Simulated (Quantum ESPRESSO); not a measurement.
ScF3, space group R-3c (No. 167):

```xyz
8
Lattice="2.8229 1.6298 4.7464 -2.8229 1.6298 4.7464 0.0000 -3.2596 4.7464" Properties=species:S:1:pos:R:3 pbc="T T T"
Sc     0.0000     0.0000     7.1196
Sc     0.0000     0.0000     0.0000
F      1.2955    -1.0158     8.3062
F     -1.2955     1.0158     5.9330
F      0.2320     1.6298     8.3062
F     -0.2320    -1.6298     5.9330
F     -1.5274    -0.6140     8.3062
F      1.5274     0.6140     5.9330
```
The cell was made here from a computed Materials Project entry: strained by +2 % along the unique axis and by -1 % across it, atoms relaxed (PBE without dispersion, pw.x of a modified build of Quantum ESPRESSO, symmetry kept). The parent is ScF3 in R-3c; whether this form has been observed was not checked. Stability against distortions was not tested. The run has no spin polarisation.

```tsv
site	Wyckoff letter	site symmetry
Sc	b	-3
F	e	2
```

Cores are frozen. Against all-electron runs on small test molecules, this scheme's |Vzz| missed by −11 % on Sc, −6 to +4 % (−29 % in KF) on F.

Problem. Where does symmetry force the field gradient to vanish or to be axial, and what does the PAW reconstruction of the field gradient on a scalar-relativistic PBE ground state (Quantum ESPRESSO, JTH datasets) give?

Solution. 
```
site                                by symmetry  Vzz (a.u.)   η_Q
----  -----------------------------------------  ----------  ----
Sc    axial, η = 0 (an axis of order 3 or more)      -0.045  0.00
F                                     η is free       0.643  0.04
```
